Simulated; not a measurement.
## LaC, relaxed from a wurtzite start to space group P6_3/mmc (read at 0.02 Å)

Method: PBE, scalar-relativistic; no spin polarisation; PAW, 420 eV, 10×10×6 k-mesh, Gaussian smearing of 0.05 eV; PAW files: the program's generated set soft_2.

```cif
data_structure
_symmetry_space_group_name_H-M 'P 1'
_symmetry_Int_Tables_number 1
_cell_length_a 4.2462
_cell_length_b 4.2462
_cell_length_c 5.8762
_cell_angle_alpha 90.000
_cell_angle_beta 90.000
_cell_angle_gamma 120.000
_cell_volume 91.75
loop_
_atom_site_label
_atom_site_type_symbol
_atom_site_fract_x
_atom_site_fract_y
_atom_site_fract_z
_atom_site_occupancy
La1 La 0.66667 0.33333 0.06260 1
La2 La 0.33333 0.66667 0.56260 1
C1 C 0.66667 0.33333 0.56260 1
C2 C 0.33333 0.66667 0.06260 1
```

The cell came from substitution into a structure type; no database entry of this phase was matched, which doesn't show that none exists.

The cell above was scaled in volume, and shape and atoms were relaxed at each volume within its symmetry. Energies are counted from the cell above.

The cell is relaxed to zero pressure at this level.

```
V (Å³/atom)  ΔE (meV/atom)  P from the stress (GPa)
     21.677          17.02                     4.51
     22.021           8.84                     3.16
     22.480           2.16                     1.51
     22.938           0.00                     0.00
     23.397           2.07                    -1.35
     23.856           7.77                    -2.56
     24.544          22.37                    -4.16
     25.232          43.34                    -5.52
```

Question: Do the energies and the pressures agree? Compare −ΔE/ΔV between neighbouring points (1 meV/Å³ = 0.1602 GPa) with the mean of their pressures.

Answer: 
```json
{"interval (Å³/atom)": "21.68 to 22.02", "−ΔE/ΔV (GPa)": "3.8", "mean P (GPa)": "3.8"}
{"interval (Å³/atom)": "22.02 to 22.48", "−ΔE/ΔV (GPa)": "2.3", "mean P (GPa)": "2.3"}
{"interval (Å³/atom)": "22.48 to 22.94", "−ΔE/ΔV (GPa)": "0.8", "mean P (GPa)": "0.8"}
{"interval (Å³/atom)": "22.94 to 23.40", "−ΔE/ΔV (GPa)": "-0.7", "mean P (GPa)": "-0.7"}
{"interval (Å³/atom)": "23.40 to 23.86", "−ΔE/ΔV (GPa)": "-2.0", "mean P (GPa)": "-2.0"}
{"interval (Å³/atom)": "23.86 to 24.54", "−ΔE/ΔV (GPa)": "-3.4", "mean P (GPa)": "-3.4"}
{"interval (Å³/atom)": "24.54 to 25.23", "−ΔE/ΔV (GPa)": "-4.9", "mean P (GPa)": "-4.8"}
```
They differ by 0.05 GPa at most.

Question: What do the two routes give for V0, B0 and B0′?

Answer: A third-order Birch–Murnaghan fit of the energies: V0 = 22.93 Å³/atom, B0 = 71 GPa, B0′ = 4.3. A polynomial of P in ln V, with B = −dP/d ln V at P = 0: V0 = 22.94 Å³/atom, B0 = 71 GPa, B0′ = 4.1.

B0·V0 = 71.4 GPa × 22.93 Å³ = 10.22 eV/atom sets the scale: near the minimum ΔE ≈ ½ B0 V0 x², with x = V/V0 − 1, and a pressure of 0.7 GPa squeezes the volume by about 1 %. At the ends of the curve: x = −5.5 % predicts 15.4 meV/atom and the run gives 17.0; x = +10.0 % predicts 51.3 meV/atom and the run gives 43.3. The curve is steeper than the parabola on the compressed side and flatter on the expanded side: the bulk modulus rises with pressure.

Scalar-relativistic only: spin–orbit splittings of the heavy atoms' levels are missing. The run is a metal.

Wall time of the runs with 4 atoms in the input, where recorded: PBE fixed-volume relaxation (7 runs), 11 to 14 s each; PBE single point, 25 s. They ran on 2 threads of Arm Neoverse V2. Launch command: `dft run input.yaml --threads 2 --pin off --max-ram 2662MiB --backend cpu --events-out ev --progress --plain --runs-dir out`. This isn't a like-for-like benchmark. The hosts were shared, and the program was a development build.
